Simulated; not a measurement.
Cs₂MnCl₆ (space group Fm-3m)

```xyz
9
Lattice="0.0000 5.1383 5.1383 5.1383 0.0000 5.1383 5.1383 5.1383 0.0000" Properties=species:S:1:pos:R:3 pbc="T T T"
Cs     2.5691     2.5691     2.5691
Cs     7.7074     7.7074     7.7074
Mn     0.0000     0.0000     0.0000
Cl     2.2875     5.1383     5.1383
Cl     7.9890     5.1383     5.1383
Cl     5.1383     2.2875     5.1383
Cl     5.1383     7.9890     5.1383
Cl     5.1383     5.1383     2.2875
Cl     5.1383     5.1383     7.9890
```

The volume is varied about the relaxed value V₀ at fixed cell shape. The atoms relax within the cell's symmetry.

Calculation: r2SCAN (plane waves to 500 eV, PAW, scalar-relativistic). k mesh 6×6×6 (Γ-centred), Fermi-Dirac smearing 0.05 eV. The energy includes the smearing's −TS. Stress and pressure are positive under compression. Cs2MnCl6 is run spin-polarised and with no Hubbard U. Cs2MnCl6 was relaxed with its symmetry unable to fall. Relaxed Cs2MnCl6 ends ferromagnetic. This structure of Cs2MnCl6 comes from the Materials Project and wasn't matched to a measured cell, so whether it has been observed is unchecked. The magnetic order is the one the run started from; other orders were not tried. ΔE is measured from the relaxed starting cell.

```
V (Å³/atom)  ΔE (meV/atom)
-----------  -------------
25.323                45.8
26.288                26.8
27.252                13.8
28.217                 5.7
29.182                 1.3
30.146                 0.0
31.111                 1.1
32.076                 4.1
33.041                 8.6
34.005            withheld
34.970                20.9
```

Problem. Fit a third-order Birch-Murnaghan form (E₀, V₀, B₀, B₀′ free) to the given rows and predict ΔE at V = 34.005.

Solution. Least squares on the 10 given rows: ΔE = E₀ + (9V₀B₀/16)·y²·[2 + (B₀′ − 4)y], y = (V₀/V)^(2/3) − 1, with V₀ = 30.152 Å³/atom, B₀ = 12.47 GPa (160.2 GPa = 1 eV/Å³; the term in eV is multiplied by 1000), B₀′ = 6.26, E₀ = -0.01 meV/atom; root-mean-square residual 0.02 meV/atom. At 34.005 the fit gives 14.3 meV/atom; the calculation gives 14.3 meV/atom, the same to the digits shown. For the pressure the fit gives -1.0 GPa against the computed -1.0 GPa.

(Under strain, the slope of the energy per volume gives the stress and its curvature an elastic modulus.)
